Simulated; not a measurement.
Here is the system:

CdI₂:
```cif
data_CdI2
_chemical_formula_sum 'Cd1 I2'
_space_group_name_H-M_alt 'P-3m1'
_space_group_IT_number 164
_space_group_name_Hall '-P 3 2"'
_cell_length_a 4.24247
_cell_length_b 4.24247
_cell_length_c 6.82394
_cell_angle_alpha 90.000
_cell_angle_beta 90.000
_cell_angle_gamma 120.000
loop_
_atom_site_label
_atom_site_type_symbol
_atom_site_symmetry_multiplicity
_atom_site_Wyckoff_symbol
_atom_site_fract_x
_atom_site_fract_y
_atom_site_fract_z
_atom_site_occupancy
Cd1 Cd 1 a 0.00000 0.00000 0.00000 1
I1 I 2 d 0.33333 0.66667 0.25348 1
```

This is the PBE+D3(BJ)-relaxed structure.

All from DFT-PBE+D3(BJ) with PAW potentials, unless another level is named. Estimate the static dielectric constant ε0 (ions relaxed, cell fixed).

13.4 (xx = yy), 6.03 (zz).

Next, the Bader charges?

Cd +0.79, I -0.39 e.

What about the electronic dielectric constant ε∞ (DFPT)?

5.74 (xx = yy), 4.95 (zz).

What about the Born charges (a third of the trace)?

Cd +2.58, I -1.29 e.

The cell was relaxed with PBE+D3(BJ) under the symmetry of its start; phonons on a q-mesh show no instability. Spin–orbit coupling is left out wherever it is not named.

Potentials: the later of the program's two PAW sets.
